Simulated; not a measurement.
Here is the system:

AlN:
```
AlN
1.0
    3.11361     0.00000     0.00000
   -1.55680     2.69646     0.00000
    0.00000     0.00000     4.98342
Al N
2 2
Cartesian
  1.55680   0.89882   2.48685
  0.00000   1.79764   4.97856
  1.55680   0.89882   4.39027
  0.00000   1.79764   1.89856
```

This is the PBEsol-relaxed structure. x, y and z are the axes in which the lattice vectors are written.

Task: All from PBEsol (plane waves, PAW), unless another level is named. Give the hole effective mass.

Result: 0.24 along z (mₑ).

Task: And the HSE06 gap on the PBEsol cell?

Result: 5.54 eV.

Task: Give the valence-band maximum.

Result: at Γ.

Task: Give the weight of the valence-edge state by species (Voronoi cells).

Result: N 88 %, Al 12 %.

Space group P6_3mc (wurtzite). The PBEsol relaxation kept the symmetry of its start.

Potentials: the earlier of the program's two PAW sets. The files were generated under PBE; for other functionals the program regenerates the frozen cores, and for LDA and PBEsol the local potential too.
